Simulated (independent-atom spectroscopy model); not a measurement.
## X-ray reflectivity of CuO / SiO₂ / CeO₂ / AlN / SiC

Calculated: specular X-ray reflectivity by Parratt recursion with Névot-Croce roughness and Henke factors; no beam divergence or background; θ is the grazing angle of incidence, not 2θ. Photon energy 6930.3 eV; layers from the top.

```csv
layer,density (g/cm³),thickness (nm),roughness of its top (nm)
CuO,5.5,1.97,0.66
SiO₂,2.07,4.61,0.5
CeO₂,7.04,8.65,0.16
AlN,3.1,16.5,0.56
SiC,3.21,substrate,0.55
```

```
θ (°)  log₁₀ R
 0.09    -0.01
 0.13    -0.02
 0.17    -0.02
 0.21    -0.03
 0.25    -0.05
 0.29    -0.10
 0.33    -0.22
 0.37    -0.42
 0.41    -0.79
 0.45    -1.28
 0.49    -1.51
 0.53    -1.43
 0.57    -1.41
 0.61    -1.50
 0.65    -1.66
 0.69    -1.84
 0.73    -1.99
 0.77    -2.04
 0.81    -1.98
 0.85    -1.94
 0.89    -1.97
 0.93    -2.08
 0.97    -2.26
 1.01    -2.51
 1.05    -2.89
 1.09    -3.50
 1.13    -4.07
 1.17    -3.73
 1.21    -3.57
 1.25    -3.60
 1.29    -3.72
 1.33    -3.90
 1.37    -3.91
 1.41    -3.63
 1.45    -3.37
 1.49    -3.23
 1.53    -3.18
 1.57    -3.19
 1.61    -3.25
 1.65    -3.35
 1.69    -3.51
 1.73    -3.72
 1.77    -3.91
 1.81    -4.04
 1.85    -4.11
 1.89    -4.19
 1.93    -4.27
 1.97    -4.35
 2.01    -4.44
 2.05    -4.55
 2.09    -4.63
 2.13    -4.66
 2.17    -4.66
 2.21    -4.66
 2.25    -4.67
 2.29    -4.73
 2.33    -4.82
 2.37    -4.91
 2.41    -4.95
 2.45    -4.94
```

The reflectivity stays below one half from 0.37° on. Away from its ends the grid shows 4 minima deeper than 0.02 in log₁₀ R, and log₁₀ R is -4.9 at 2.45°.
